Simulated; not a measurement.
Total density of states per atom from PBEsol (plane waves, PAW), in 0.25 eV bins, energy from the Fermi level:

```
E (eV) | states/eV/atom
    -7.85 | # 0.09
    -7.60 | # 0.10
    -7.35 | # 0.11
    -7.10 | # 0.13
    -6.85 | ## 0.14
    -6.60 | ## 0.17
    -6.35 | ## 0.19
    -6.10 | ### 0.23
    -5.85 | #### 0.33
    -5.60 | ####### 0.60
    -5.35 | ######### 0.83
    -5.10 | ########### 0.99
    -4.85 | ########## 0.89
    -4.60 | ########## 0.87
    -4.35 | ################ 1.49
    -4.10 | ############### 1.38
    -3.85 | ############# 1.17
    -3.60 | #################### 1.82
    -3.35 | ################### 1.69
    -3.10 | ################ 1.47
    -2.85 | ################# 1.56
    -2.60 | ####################### 2.08
    -2.35 | #################### 1.81
    -2.10 | ################ 1.45
    -1.85 | ############## 1.29
    -1.60 | ####################### 2.05
    -1.35 | ########## 0.88
    -1.10 | ######### 0.78
    -0.85 | ######## 0.74
    -0.60 | ######## 0.70
    -0.35 | ####### 0.62
    -0.10 | ############## 1.24
     0.15 | ################ 1.44
     0.40 | ############## 1.27
     0.65 | ############## 1.25
     0.90 | ######## 0.76
     1.15 | ###### 0.54
     1.40 | ############################## 2.71
     1.65 | ################# 1.52
     1.90 | ######### 0.85
     2.15 | ######## 0.73
     2.40 | ####### 0.61
     2.65 | ####### 0.66
     2.90 | ###### 0.52
     3.15 | ###### 0.50
     3.40 | ##### 0.48
     3.65 | ###### 0.51
     3.90 | #### 0.36
     4.15 | ### 0.30
     4.40 | ### 0.27
     4.65 | ### 0.26
```

**Question.** Which of these materials gives this?
(A) CoW, rock salt
(B) AlN, rock salt
(C) ZrN, rock salt
(D) CoNiN2, R-3m (Co on 3b, Ni on 3a, N on 6c)

**Answer.** A, CoW, rock salt. Within 0.5 eV of the Fermi level: W 5d 46 %, Co 3d 42 %, Co 4s 6 %. Projections are on Löwdin-orthogonalised atomic valence shells; empty p or d shells of many metals are not among them.

Space group Fm-3m (rock salt). The start of the workflow was typed in or built on a structure type; neither database checked (COD, Materials Project) lists it. Its standing as an ambient phase is unchecked. The cell was relaxed with PBEsol under the symmetry of its start. At this level the phase is mechanically unstable. The workflow began spin-polarised and lost its moments. Its formation energy is positive at this level, so the cell may be metastable or incomplete. Scalar-relativistic: spin–orbit coupling is off unless named, which matters more the heavier the elements.

Potentials: the earlier of the program's two PAW sets. The files were generated under PBE; for other functionals the program regenerates the frozen cores, and for LDA and PBEsol the local potential too.
